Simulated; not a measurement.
Level of theory: DFT PBE, scalar-relativistic, plane waves, PAW. Settings: cutoff 420 eV, Γ-centred meshes spaced at most about 0.3 Å⁻¹, and about 0.25 Å⁻¹ or finer for metals (2π included), Gaussian smearing. Spin is collinear in cells that carry moments; the others ran without spin or lost their moments.

Temperature and zero-point effects are left out.

Question: Which of these relaxed structures of Ta₃AsAu₂O₁₃ is the lowest in energy?
A.
(no moments)
```
CELL_PARAMETERS angstrom
5.88672 0.00000 0.00000
2.19986 5.91413 0.00000
1.85109 1.73865 7.56124
ATOMIC_POSITIONS crystal
Ta 0.39605 0.05000 0.58683
Ta 0.95891 0.61806 0.76348
Ta 0.06984 0.27356 0.18903
As 0.07072 0.88917 0.02743
Au 0.21939 0.67567 0.38144
Au 0.68925 0.45927 0.56874
O 0.16689 0.59518 0.16534
O 0.86104 0.11514 0.11677
O 0.26950 0.96377 0.83676
O 0.87527 0.82792 0.92000
O 0.70329 0.78261 0.54686
O 0.17528 0.40817 0.59350
O 0.27798 0.92640 0.17203
O 0.64612 0.14878 0.61595
O 0.14281 0.39537 0.93941
O 0.30048 0.17203 0.35732
O 0.19051 0.80385 0.59347
O 0.70787 0.47140 0.81379
O 0.77878 0.42364 0.31185
```

B.
(parallel moments up to 0.5 μB)
```
CELL_PARAMETERS angstrom
7.38910 0.00000 0.00000
-3.69455 6.39915 0.00000
0.00000 0.00000 5.20218
ATOMIC_POSITIONS crystal
Ta 0.50000 0.00000 0.67339
Ta 0.00000 0.50000 0.67339
Ta 0.50000 0.50000 0.67339
As 0.00000 0.00000 0.02790
Au 0.33333 0.66667 0.18548
Au 0.66667 0.33333 0.18548
O 0.00000 0.00000 0.33711
O 0.34542 0.00000 0.97931
O 0.00000 0.34542 0.97931
O 0.65458 0.65458 0.97931
O 0.65458 0.00000 0.97931
O 0.00000 0.65458 0.97931
O 0.34542 0.34542 0.97931
O 0.21807 0.78193 0.53838
O 0.21807 0.43614 0.53838
O 0.56386 0.78193 0.53838
O 0.78193 0.21807 0.53838
O 0.78193 0.56386 0.53838
O 0.43614 0.21807 0.53838
```

C.
(no moments)
```
CELL_PARAMETERS angstrom
5.24237 3.02668 4.14273
-5.24237 3.02668 4.14273
0.00000 -6.05337 4.14273
ATOMIC_POSITIONS crystal
Ta 0.23108 0.57229 0.23108
Ta 0.23108 0.23108 0.57229
Ta 0.57229 0.23108 0.23108
As 0.55878 0.55878 0.55878
Au 0.96559 0.96559 0.96559
Au 0.75105 0.75105 0.75105
O 0.40884 0.66763 0.40884
O 0.40884 0.40884 0.66763
O 0.66763 0.40884 0.40884
O 0.49727 0.01313 0.36024
O 0.36024 0.49727 0.01313
O 0.01313 0.36024 0.49727
O 0.36024 0.01313 0.49727
O 0.01313 0.49727 0.36024
O 0.49727 0.36024 0.01313
O 0.10963 0.74806 0.10963
O 0.10963 0.10963 0.74806
O 0.74806 0.10963 0.10963
O 0.30840 0.30840 0.30840
```

Answer: A. The next of these, C, lies 0.33 eV/atom higher. Forms: A P1; C R3m; B P6mm. C holds O–O pairs (shortest 1.44 Å, as in peroxide) (bonds between like non-metal atoms; other contacts aren't counted). All come from invented guesses. The lowest form computed isn't among them: it has space group P1 (No. 1), 15.8 Å³/atom and lies 37 meV/atom below the best shown.

These runs have no spin–orbit coupling, which can matter for Au and Ta. Another magnetic order may lie lower. Cells relaxed within their symmetry can be saddle points. Some candidate types were left out of the draw beforehand, so a known form may be missing.
